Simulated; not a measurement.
HfO₂:
```
HfO2
1.0
    5.16188     0.00000     0.00000
    0.00000     5.21221     0.00000
   -0.89846     0.00000     5.27695
Hf O
4 8
Direct
  0.27574   0.45712   0.70839
  0.72426   0.54288   0.29161
  0.72426   0.95712   0.79161
  0.27574   0.04288   0.20839
  0.44918   0.74282   0.97664
  0.55082   0.25718   0.02336
  0.55082   0.24282   0.52336
  0.44918   0.75718   0.47664
  0.06709   0.32855   0.34852
  0.93291   0.67145   0.65148
  0.93291   0.82855   0.15148
  0.06709   0.17145   0.84852
```

This is the PBE-relaxed structure.

Question: All from PBE (plane waves, PAW), unless another level is named. Estimate the formation energy from the elements (no fitted shifts).

Answer: -3.44 eV/atom.

Question: And the smallest direct gap on the standard path?

Answer: 4.13 eV.

Question: What about the band gap?

Answer: 4.04 eV (indirect).

Question: What about the valence-band maximum?

Answer: at Γ.

Space group P2_1/c. Symmetry was held in the PBE relaxation. No spin polarisation was allowed. The references are the lowest solids computed at this level, not always the standard phases (solids in place of the gases). Spin–orbit coupling is left out wherever it is not named.

Potentials: the earlier of the program's two PAW sets.
